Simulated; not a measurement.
**Fields on a plane of Zn3In2O6 (space group R3m)**

```yaml
crystal:
  lattice:
    - [1.70451, 0.98410, 13.88389]
    - [-1.70451, 0.98410, 13.88389]
    - [0.00000, -1.96820, 13.88389]
  atoms:
    - { symbol: Zn, position: [0.26229, 0.26229, 0.26229] }
    - { symbol: Zn, position: [0.73849, 0.73849, 0.73849] }
    - { symbol: Zn, position: [0.13116, 0.13116, 0.13116] }
    - { symbol: In, position: [0.00045, 0.00045, 0.00045] }
    - { symbol: In, position: [0.86313, 0.86313, 0.86313] }
    - { symbol: O, position: [0.91526, 0.91526, 0.91526] }
    - { symbol: O, position: [0.08387, 0.08387, 0.08387] }
    - { symbol: O, position: [0.19472, 0.19472, 0.19472] }
    - { symbol: O, position: [0.81021, 0.81021, 0.81021] }
    - { symbol: O, position: [0.30872, 0.30872, 0.30872] }
    - { symbol: O, position: [0.69134, 0.69134, 0.69134] }
```

The slice is a (0001) plane (indices of the conventional cell) through the point (0.691, 0.691, 0.691) (fractional), spanned by u = [1 0 -1] and v = [-1 2 -1] in vectors of this cell: u (3.41 Å) and v (5.90 Å, at 90° to u). It covers one period; positions are fractions (u, v).

Atoms on it: O at (0.00, 0.00); O at (0.50, 0.50).

These are PBEsol (plane waves to 420 eV, PAW, scalar-relativistic) values and carry that method's errors. k mesh 9×9×9. These are valence fields of a PAW run, semicore shells included where kept as valence: close to a nucleus they are smooth pseudo fields. This structure of Zn3In2O6 comes from the Materials Project and wasn't matched to a measured cell, so whether it has been observed is unchecked. Zn3In2O6 was relaxed with its symmetry unable to fall.

```
|66889955220000000000000022559988|
|99996633110000000000000011336699|
|66553311000000000000000000113355|
|22221100000000000000000000001122|
|00000000000000000000000000000000|
|00000000000000000000000000000000|
|00000000000000000000000000000000|
|00000000000000000000000000000000|
|00000000000000000000000000000000|
|00000000000011222222110000000000|
|00000000001133556655331100000000|
|00000000113366999999663311000000|
|00000000225599885588995522000000|
|00000000225599660066995522000000|
|00000000225599886688995522000000|
|00000000113366999999663311000000|
|00000000001133556655331100000000|
|00000000000011222222110000000000|
|00000000000000000000000000000000|
|00000000000000000000000000000000|
|00000000000000000000000000000000|
|00000000000000000000000000000000|
|00000000000000000000000000000000|
|22221100000000000000000000001122|
|66553311000000000000000000113355|
|99996633110000000000000011336699|
|55889955220000000000000022559988|
|00669955220000000000000022559966|
```
Scale: ten equal steps from 0.000 (start of '0') to 0.109 (end of '9'), in the order '0123456789'. Values: density of the highest valence band (whole band, smooth part) in e/Å³. The map has 16 points along u (two characters each, u = 0 at the left) and 28 along v (v = 0 in the bottom row). 

```
|xxxx99998855110000001155889999xx|
|99999999774411000000114477999999|
|99999988552200000000002255889999|
|88887755331100000000001133557788|
|44443322110000000000000011223344|
|11111111000000000000000000111111|
|11111111000000000000000000111111|
|22111111111111222222111111111111|
|22221111112244555555442211111122|
|22221111224477888888774422111122|
|11111111447799999999997744111111|
|11111122669999999999999966221111|
|11111144889999xxxxxx999988441111|
|00112255889999xxxxxx999988552211|
|00001155889999xxxxxx999988551100|
|00001144779999999999999977441100|
|00000022558899999999998855220000|
|00000011335577888888775533110000|
|00000000112233444444332211000000|
|00000000001111111111111100000000|
|00000000001111111111111100000000|
|22221111111111112211111111111122|
|55554422111111222222111111224455|
|88887744221111222222111122447788|
|99999977441111111111111144779999|
|99999999662211111111112266999999|
|xxxx99998844111111111144889999xx|
|xxxx99998855221100112255889999xx|
```
Scale: ten equal steps from 0.02 (start of '0') to 0.83 (end of '9'), in the order '0123456789'. Values: electron localisation function (ELF). The map has 16 points along u (two characters each, u = 0 at the left) and 28 along v (v = 0 in the bottom row). Points within 0.4 Å of a nucleus are blanked (x), as the pseudised field means little there.
